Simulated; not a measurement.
**Course of a relaxation: TaB2Mo2**

The guess for TaB2Mo2 was made by a generator: random cell by space group and Wyckoff sites (P6/mmm, No. 191). The dimensions are guesses.

```cif
data_structure
_symmetry_space_group_name_H-M 'P 1'
_symmetry_Int_Tables_number 1
_cell_length_a 4.1362
_cell_length_b 4.1362
_cell_length_c 5.0513
_cell_angle_alpha 90.000
_cell_angle_beta 90.000
_cell_angle_gamma 120.000
_cell_volume 74.84
loop_
_atom_site_label
_atom_site_type_symbol
_atom_site_fract_x
_atom_site_fract_y
_atom_site_fract_z
_atom_site_occupancy
Ta1 Ta 0.00000 0.00000 0.50000 1
B1 B 0.00000 0.00000 0.86290 1
B2 B 0.00000 0.00000 0.13710 1
Mo1 Mo 0.33333 0.66667 0.50000 1
Mo2 Mo 0.66667 0.33333 0.50000 1
```

These are results of DFT PBE, scalar-relativistic, plane waves, PAW, not measurements. Cutoff 420 eV, Gaussian smearing, Γ-centred meshes. Cell and atoms relax first on a coarse mesh and then on a finer one. In between, the cell is made exact in the group found at 0.06 Å. In metals the finer mesh still leaves noise of several meV/atom or more. The steps can't lower the symmetry of their start. No spin polarisation in the relaxation; trial moments died out in a coarse test.

Steps on the 6×6×4 mesh (5 atoms, 9 steps). The free energy counts from the last step; the plane-wave basis is renewed at times, which shifts energy and pressure.

```
step  ΔF (meV/atom)  V (Å³/atom)  P (GPa)  largest force component (eV/Å)
   1         1194.6        14.97    75.30                           0.673
   2          459.1        17.18    35.62                           0.140
   3          160.7        18.92    17.40                           0.051
   4           30.9        20.74     4.91                           0.140
   5           15.8        21.92    -0.93                           0.095
   6           15.0        21.71     0.02                           0.001
   7            0.5        21.71     0.79                           0.002
   8            0.1        21.88     0.07                           0.006
   9            0.0        21.88     0.07                           0.006
```

The relaxed structure, after a last relaxation on the converged mesh:

Space group P6/mmm (No. 191). a = 4.622 Å, b = 4.622 Å, c = 5.928 Å, α = 90.00°, β = 90.00°, γ = 120.00°
```json
{"atom": "Ta", "site": "1b", "symmetry": "6/mmm", "x": "0.0000", "y": "0.0000", "z": "0.5000"}
{"atom": "B", "site": "2e", "symmetry": "6mm", "x": "0.0000", "y": "0.0000", "z": "0.8644"}
{"atom": "Mo", "site": "2d", "symmetry": "-6m2", "x": "0.3333", "y": "0.6667", "z": "0.5000"}
```

The symmetry stays P6/mmm (No. 191). The volume per atom grows by 46.6 %, from 15.0 to 21.9 Å³. The shortest distance goes from 1.39 Å (B–B) to 1.61 Å (B–B). The energy falls by about 1.2 eV/atom (the start's value is from the coarse mesh). Ta has 2 B at 2.16 Å and 6 Mo at 2.67 Å; B has 1 B at 1.61 Å, 1 Ta at 2.16 Å and 6 Mo at 3.43 Å; Mo is surrounded by 3 Mo at 2.67 Å, 3 Ta at 2.67 Å and 6 B at 3.43 Å.

```
Volume per atom                            : 21.94 Å³
Density                                    : 5.97 g/cm³
Energy over the elements                   : +1.88 eV/atom
Gap on the 12×12×6 mesh of the 5-atom cell : 0 eV (a metal)
```

The zero of energy is the elements' standard structures at the same level; no fitted shifts are applied.

The last run used Gaussian smearing of 0.10 eV. Spin–orbit coupling, which can matter for Ta, is left out. A structure relaxed within its symmetry needn't be a true minimum. In all, the 3 runs took 3.2 min on 1 thread of Intel(R) Xeon(R) Processor @ 2.50GHz (Skylake/Cascade Lake), with other jobs on the host. Another cell of TaB2Mo2 relaxed alike, in C2/m, lies 2.28 eV/atom lower, so this cell isn't the stable form at this level.
